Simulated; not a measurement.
Input:

BAs:
```yaml
crystal:
  lattice:
    - [0.00000, 2.38584, 2.38584]
    - [2.38584, 0.00000, 2.38584]
    - [2.38584, 2.38584, 0.00000]
  atoms:
    - { symbol: As, position: [0.75000, 0.75000, 0.75000] }
    - { symbol: B, position: [0.00000, 0.00000, 0.00000] }
```

This is the HSE06-relaxed structure.

**Question.** All from the unnamed program at the HSE06 level (PAW), unless another level is named. Estimate the band gap.

**Answer.** 1.82 eV (indirect).

**Question.** Give the smallest direct gap on the standard path.

**Answer.** 4.12 eV.

**Question.** Give the conduction-band minimum.

**Answer.** on the Γ–X line, 80 % of the way from Γ (6 equivalent valleys).

**Question.** What about the valence-band maximum?

**Answer.** at Γ.

Space group F-43m (zinc blende). The HSE06 relaxation kept the symmetry of its start. The hybrid was solved on a coarse mesh, the path and, where they were found, the r²SCAN edge points; its band edges are the extreme levels among these. Spin–orbit coupling is left out wherever it is not named.

Potentials: the later of the program's two PAW sets.
